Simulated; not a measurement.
SnSe:
```
SnSe
1.0
    0.00000     3.33232     3.33232
    3.33232     0.00000     3.33232
    3.33232     3.33232     0.00000
Se Sn
1 1
Direct
  0.25000   0.25000   0.25000
  0.00000   0.00000   0.00000
```

Relaxed with PBEsol. Special points in fractions of this cell's reciprocal vectors: Γ (0.000, 0.000, 0.000); X (0.500, 0.000, 0.500); U (0.625, 0.250, 0.625); K (0.375, 0.375, 0.750); L (0.500, 0.500, 0.500); W (0.500, 0.250, 0.750).

Question: List the band energies nearest the Fermi level at these points for PBEsol in a plane-wave PAW code.

Answer: In eV from the Fermi level; about four levels below and three above (degenerate sets whole), none deeper than 8.9 eV; points with the same levels are listed once.

```tsv
k	below	above
Γ	-5.29 -2.37 -2.37 -2.37	1.44 1.44 1.44
X	-3.63 -3.63 -0.65 -0.11	4.45 4.45 5.49
U	-7.52 -4.10 -3.42 -0.52	1.16 3.42 3.70
L	-7.30 -2.91 -2.91 -2.25	2.21 2.21 3.39
W	-7.54 -3.95 -3.86	0.09 1.60 2.10
```

Space group F-43m (zinc blende). The start of the workflow was typed in or built on a structure type; neither database checked (COD, Materials Project) lists it. It is not the phase usual at ambient conditions (space group No. 62). The cell was relaxed with PBEsol under the symmetry of its start. At this level the phase is mechanically unstable. Scalar-relativistic: spin–orbit coupling is off unless named, which matters more the heavier the elements.

Potentials: the earlier of the program's two PAW sets. The files were generated under PBE; for other functionals the program regenerates the frozen cores, and for LDA and PBEsol the local potential too.
